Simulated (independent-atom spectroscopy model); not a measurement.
Calculated: angle-resolved photoelectron peak ratio of a uniform film on a substrate, with effective attenuation lengths from TPP-2M inelastic mean free paths (nominal band gaps) corrected for elastic scattering by the single-scattering albedo, Dirac-Hartree-Slater cross sections, magic-angle geometry in the dipole approximation. Angles are from the surface normal. Film Si (2.06 g/cm³) on GaN (6.15 g/cm³), photon energy 5414.7 eV, peaks Si 1s (film) and Ga 2s (substrate).

Attenuation lengths: 6.65 nm for the film peak in the film, 7.51 nm for the substrate peak in the film and 5.36 nm in the substrate.

Task: The model is R = R∞·[1 − exp(−d/(L_f cos θ))]/exp(−d/(L_s cos θ)), with L_f and L_s the lengths of the film and substrate peaks in the film, and R∞ = 1.420 the ratio of the two bulk signals. How thick is the film?

```
emission angle (°)  film/substrate ratio
                 0                  19.3
                10                  20.2
                20                  23.1
                30                  29.7
                40                  44.9
                45                  60.4
                50                  88.4
                55                   146
```

Result: d = 20 nm. At normal emission 1 − exp(−d/L_f) = 0.951 and exp(−d/L_s) = 0.0698, which gives R ≈ 19.3.
